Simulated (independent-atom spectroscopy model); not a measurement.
Model calculation of the refractive index n = 1 − δ + i β from Henke atomic scattering factors, independent atoms; the tables cover 30 eV to 30 keV.

The intended calculation: Gd₂Al₆Si₄Au, density 5.127 g/cm³, photon energy 9251.7 eV.

Problem. This was typed. What does the program do?

```yaml
formula: GdAl4Si6Au2
density: 5.127   # g/cm3
photon_energy: 9251.7   # eV
```

Solution. It runs and returns δ = 1.041e-05, β = 7.998e-07. The atom counts were typed in reverse order, GdAl₄Si₆Au₂ for Gd₂Al₆Si₄Au. The sound input gives δ = 1.047e-05 and β = 1.027e-06.
